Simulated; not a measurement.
A starting guess for P:

```
CELL_PARAMETERS angstrom
      1.65680    -5.23900     0.00000
      1.65680     5.23900     0.00000
      0.00000     0.00000     4.37630
ATOMIC_POSITIONS crystal
  P  0.39832 0.60168 0.58056
  P  0.60168 0.39832 0.41944
  P  0.89832 0.10168 0.91944
  P  0.10168 0.89832 0.08056
```

### Question
What pressure and largest force component does r²SCAN+D4 in a plane-wave PAW code find here?

### Answer
0.0 GPa and 0.19 eV/Å.

### Question
Cell and atoms are relaxed under the start's symmetry. What changes?

### Answer
The volume grows by 3.6 % and the energy changes by -3 meV/atom; space group Cmce. Structure at the end of this first relaxation, on a coarse k-mesh:
```
CELL_PARAMETERS angstrom
      1.64917    -5.34271     0.00000
      1.64917     5.34271     0.00000
      0.00000     0.00000     4.46726
ATOMIC_POSITIONS crystal
  P  0.40111 0.59889 0.58544
  P  0.59889 0.40111 0.41456
  P  0.90111 0.09889 0.91456
  P  0.09889 0.90111 0.08544
```

Symmetry was held in the r²SCAN+D4 relaxation.

Potentials: the earlier of the program's two PAW sets. The files were generated under PBE; for other functionals the program regenerates the frozen cores, and for LDA and PBEsol the local potential too.
